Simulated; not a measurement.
**Cs₂NaScBr₆: zone-centre modes**

The calculation used DFT PBE, scalar-relativistic, plane waves, PAW. Settings: plane waves to 420 eV, k-mesh 4×4×4 (Γ-centred), Gaussian smearing 0.05 eV. No spin polarisation.

The starting cell (relaxed at this level; it needn't be the usual structure):

```
CELL_PARAMETERS angstrom
0.00000 5.63379 5.63379
5.63379 0.00000 5.63379
5.63379 5.63379 0.00000
ATOMIC_POSITIONS crystal
Cs 0.75000 0.75000 0.75000
Cs 0.25000 0.25000 0.25000
Na 0.50000 0.50000 0.50000
Sc 0.00000 0.00000 0.00000
Br 0.76330 0.23670 0.23670
Br 0.23670 0.23670 0.76330
Br 0.23670 0.76330 0.76330
Br 0.23670 0.76330 0.23670
Br 0.76330 0.23670 0.76330
Br 0.76330 0.76330 0.23670
```

Harmonic modes by finite displacements of 0.02 Å, without the LO–TO term.

Question: At this geometry, is the structure stable against these modes?

Answer: Barely, if at all: no mode is imaginary beyond 10 cm⁻¹, but one beside the three translations lies at 9 cm⁻¹, within the noise of such a run.

Question: List the wavenumbers in cm⁻¹.

Answer: 0, 0, 0, 9, 9, 9, 34, 34, 34, 37, 37, 37, 51, 51, 51, 83, 83, 83, 86, 86, 86, 118, 118, 139, 139, 139, 170, 226, 226, 226.

Cost: 1 run of about 1.1 core-minutes, on Intel Xeon 6975P-C (Granite Rapids) (shared hosts).